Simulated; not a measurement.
Computed properties of Ru

Ru:
```cif
data_Ru
_chemical_formula_sum 'Ru1'
_space_group_name_H-M_alt 'P 1'
_space_group_IT_number 1
_cell_length_a 2.61400
_cell_length_b 2.61400
_cell_length_c 2.61400
_cell_angle_alpha 109.471
_cell_angle_beta 109.471
_cell_angle_gamma 109.471
loop_
_space_group_symop_operation_xyz
  'x, y, z'
loop_
_atom_site_label
_atom_site_type_symbol
_atom_site_fract_x
_atom_site_fract_y
_atom_site_fract_z
_atom_site_occupancy
Ru1 Ru 0.00000 0.00000 0.00000 1
```

Space group Im-3m (No. 229), bcc (W type); conventional cell a = 3.0184 Å, b = 3.0184 Å, c = 3.0184 Å, α = 90.00°, β = 90.00°, γ = 90.00°.

Method: PBEsol in a plane-wave PAW code. Structure relaxed to zero pressure with the same functional. Other levels are named where they apply.

### Cell and energy

- Volume per atom = 13.75 Å³
- Density = 12.21 g/cm³

### Electronic structure

- Electronic character = metallic (no gap)
- Density of states at the Fermi level = 1.9 states/eV per atom (mean over ±0.08 eV)
- Gap with spin–orbit coupling = none (metallic)

### Mechanics

- Bulk modulus (Birch–Murnaghan fit) = 313 GPa
- Pressure derivative B′ = 4.8
- Elastic constants (relaxed ions, GPa) = C11 = 48.6, C12 = 445, C44 = 189
- Mechanical stability = unstable (C has a negative eigenvalue)

The start of the workflow was typed in or built on a structure type; neither database checked (COD, Materials Project) lists it. It is not the phase usual at ambient conditions (space group No. 194). The PBEsol relaxation kept the symmetry of its start. No spin polarisation was allowed. As this level gives no gap, shear constants depend on the k-mesh and smearing (Fermi–Dirac, 0.1 eV here). On the denser mesh and wider smearing of the elastic run this cell carries a stress of 0.5 GPa. Spin–orbit coupling is left out wherever it is not named.

Potentials: the earlier of the program's two PAW sets. The files were generated under PBE; for other functionals the program regenerates the frozen cores, and for LDA and PBEsol the local potential too.
